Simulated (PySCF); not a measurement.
What different calculations give for C5H8O (SMILES C=C1CCOC1)

| quantity | value | level | conditions |
|---|---|---|---|
| dipole moment | 1.34 D | HF/def2-TZVP, PySCF | [1] |
| dipole moment | 1.12 D | PBE/def2-TZVP, PySCF | [1] |
| highest occupied level | -9.60 eV | HF/def2-TZVP, PySCF | [1] |
| highest occupied level | -5.73 eV | PBE/def2-TZVP, PySCF | [1] |
| mean static polarisability | 59.1 bohr³ | HF/def2-TZVP, PySCF | [1] |
| mean static polarisability | 63.4 bohr³ | PBE/def2-TZVP, PySCF | [1] |
| orbital gap | 13.26 eV | HF/def2-TZVP, PySCF | [1] |
| orbital gap | 4.76 eV | PBE/def2-TZVP, PySCF | [1] |

[1] gas phase, geometry PBE0-D3(BJ)/def2-SVP.

Each value carries the errors of the level beside it; levels differ from row to row.
